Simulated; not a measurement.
Property card for two-dimensional Bi

Bi:
```
CELL_PARAMETERS angstrom
      4.57784     0.00000     0.00000
      0.00000     4.86058     0.00000
      0.00000     0.00000    33.00000
ATOMIC_POSITIONS crystal
  Bi 0.00000 0.02149 0.55300
  Bi 0.50000 0.52149 0.44700
  Bi 0.50000 0.59837 0.53804
  Bi 0.00000 0.09837 0.46196
```
The layer is periodic in x and y and isolated along z.

Method: the unnamed program at the PBE level (PAW). Lattice and atoms are relaxed at this level; other levels are named.

Structure:

```
Quantity                                                 Result
-------------------------------------  ------------------------
In-plane lattice                       a = 4.578 Å, b = 4.861 Å
Distance between the outermost nuclei                    3.50 Å
```

Electronic structure:

```
Quantity                                                                                                                                   Result
-------------------------------------------------------------------------------------------  ----------------------------------------------------
Band gap                                                                                       0.07 eV (nearly direct: the direct gap is 0.07 eV)
Valence-band maximum                                                                         off the standard path, at k = (-0.032, 0.374, 0.000)
Conduction-band minimum                                                                      off the standard path, at k = (-0.030, 0.376, 0.000)
Ionisation potential (Kohn–Sham)                                                                                                          3.69 eV
Electron affinity (Kohn–Sham)                                                                                                             3.62 eV
Electron effective mass, in the valley off the standard path, at k = (-0.030, 0.376, 0.000)                     0.009 along x, 0.018 along y (mₑ)
Hole effective mass, in the valley off the standard path, at k = (-0.032, 0.374, 0.000)                         0.008 along x, 0.019 along y (mₑ)
```

Space group Pmn2_1 (polar puckered (GeS)-type). The layer was typed in or built on a layer type; whether it exists free-standing was not checked. The PBE relaxation kept the symmetry of its start; whether a distortion lowers the energy is not shown. Scalar-relativistic: spin–orbit coupling is off unless named, which matters more the heavier the elements.

Potentials: the later of the program's two PAW sets.
